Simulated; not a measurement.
## Energy over volume and axial ratio for CsICl2 (space group R-3m)

CsICl₂ (space group R-3m)

```cif
data_Cl6Cs3I3
_chemical_formula_sum 'Cs3 I3 Cl6'
_space_group_name_H-M_alt 'R-3m :H'
_space_group_IT_number 166
_space_group_name_Hall '-R 3 2"'
_cell_length_a 6.21602
_cell_length_b 6.21602
_cell_length_c 12.32989
_cell_angle_alpha 90.000
_cell_angle_beta 90.000
_cell_angle_gamma 120.000
loop_
_atom_site_label
_atom_site_type_symbol
_atom_site_symmetry_multiplicity
_atom_site_Wyckoff_symbol
_atom_site_fract_x
_atom_site_fract_y
_atom_site_fract_z
_atom_site_occupancy
Cs1 Cs 3 a 0.00000 0.00000 0.00000 1
I1 I 3 b 0.00000 0.00000 0.50000 1
Cl1 Cl 6 c 0.00000 0.00000 0.29382 1
```
(The calculation used a cell of 4 atoms; values per cell refer to that cell.)

The relaxed cell is deformed in two ways at once: its volume V is scaled, and at that volume it is stretched along z (the c axis of the conventional cell) so that c/a changes. Fractional atomic positions are held.

The numbers are results of PBEsol (plane waves to 420 eV, PAW, scalar-relativistic), not measurements. k mesh 7×7×7 (Γ-centred), Fermi-Dirac smearing 0.05 eV. The energy includes the smearing's −TS. Stress and pressure are positive under compression. As the atoms are clamped, bonds stretch with the cell, which overstates energies and stresses. CsICl2 was relaxed with its symmetry unable to fall. Spin-orbit coupling is left out, though I is heavy. The zero of ΔE is the relaxed starting cell.

ΔE (meV/atom), with V/V₀ across and (c/a)/(c/a)₀ down:

| (c/a)/(c/a)₀ \ V/V₀ | 0.920 | 0.960 | 1.000 | 1.040 | 1.080 |
|---|---|---|---|---|---|
| 0.920 | 128.2 | 85.0 | 55.4 | 36.8 | 27.0 |
| 0.960 | 53.8 | 27.3 | 12.4 | 6.6 | 8.2 |
| 1.000 | 18.6 | 4.3 | 0.0 | 3.6 | 13.4 |
| 1.040 | 12.3 | 6.6 | 9.9 | 20.1 | 35.6 |
| 1.080 | 27.3 | 27.5 | 35.7 | 50.2 | 69.5 |

σzz − σxx (GPa), with V/V₀ across and (c/a)/(c/a)₀ down:

```tsv
(c/a)/(c/a)₀ \ V/V₀	0.920	0.960	1.000	1.040	1.080
0.920	17.1	13.2	9.9	7.2	5.0
0.960	9.6	6.7	4.4	2.4	0.8
1.000	3.7	1.6	0.0	-1.3	-2.4
1.040	-1.1	-2.4	-3.4	-4.2	-4.8
1.080	-4.9	-5.5	-6.1	-6.4	-6.7
```

Read from the data:

```
Item                                                                                                                                 Result
--------------------------------------------------------------------------------------  ---------------------------------------------------
Modulus against c/a change at fixed volume, (3/4V)·∂²E/∂(ln c/a)² (fit, atoms clamped)      48 GPa, an upper bound as the atoms could relax
Lowest place on the grid                                                                  V/V₀ = 1.000, (c/a)/(c/a)₀ = 1.000 (0.0 meV/atom)
Highest place on the grid                                                               V/V₀ = 0.920, (c/a)/(c/a)₀ = 0.920 (128.2 meV/atom)
```

The 25 points together took about 3.0 core-minutes (a rough figure).

(Under strain, the slope of the energy per volume gives the stress and its curvature an elastic modulus.)
